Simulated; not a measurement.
Question: GeTe (rock salt, space group No. 225) is relaxed with DFT-HSE06 with PAW potentials. What lattice parameters of the conventional cell result?

Answer: a = 5.973 Å.

Question: Is it a metal or does it have a gap at this level?

Answer: A gap of 0.49 eV, direct.

Space group Fm-3m (rock salt). This is a known high-temperature phase of the composition, computed here at zero pressure and temperature. Symmetry was held in the HSE06 relaxation; its stability against distortions is not shown here. The hybrid was solved on a coarse mesh, the path and, where they were found, the r²SCAN edge points; its band edges are the extreme levels among these. Spin–orbit coupling is left out wherever it is not named.

Potentials: the later of the program's two PAW sets.
